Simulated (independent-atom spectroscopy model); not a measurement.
Simulated for a thin foil from relativistic binary-encounter-Bethe cross sections with tabulated yields, Coster-Kronig feeding and branching; no absorption or detector response. Only a fixed set of main lines is modelled (Kα, Kβ; from Sc Lℓ, Lη, Lα, Lβ1-4,6,15, Lγ1-3; from Gd Mα and Mβ, which are rough), and Siegbahn partners within 80 eV are merged at their weighted mean. Lines under 0.5 % are left out. Conditions: 60 keV beam, spectrum up to 10 keV.

Task: Every element of the compound shows at least one peak. Which elements are present, and in what ratio?

| energy (keV) | relative intensity |
| --- | --- |
| 1.522 | 100.0 |
| 1.570 | 25.8 |
| 2.503 | 2.2 |
| 2.660 | 0.65 |
| 2.838 | 58.8 |
| 2.990 | 21.7 |
| 3.062 | 5.0 |
| 3.172 | 4.8 |
| 3.329 | 1.8 |
| 3.553 | 0.87 |
| 6.545 | 2.0 |
| 7.411 | 45.7 |
| 8.313 | 3.6 |
| 8.402 | 18.5 |
| 8.537 | 4.7 |
| 8.757 | 7.8 |
| 9.780 | 3.3 |

In this model the signal per atom, relative to the largest, is 1.00 for the peak at 1.522, 0.588 for the peak at 2.838.

Result: YbPd. Assignments: 1.522 Yb Mα1,2, 1.570 Yb Mβ, 2.503 Pd Lℓ, 2.660 Pd Lη, 2.838 Pd Lα1,2, 2.990 Pd Lβ1, 3.062 Pd Lβ3,4, 3.172 Pd Lβ2,15, 3.329 Pd Lγ1, 3.553 Pd Lγ2,3, 6.545 Yb Lℓ, 7.411 Yb Lα1,2, 8.313 Yb Lβ4, 8.402 Yb Lβ1, 8.537 Yb Lβ3, 8.757 Yb Lβ2,15, 9.780 Yb Lγ1. Intensity over signal per atom gives Yb 100.0/1.00 ≈ 100, Pd 58.8/0.588 ≈ 100, in the ratio 1 : 1.
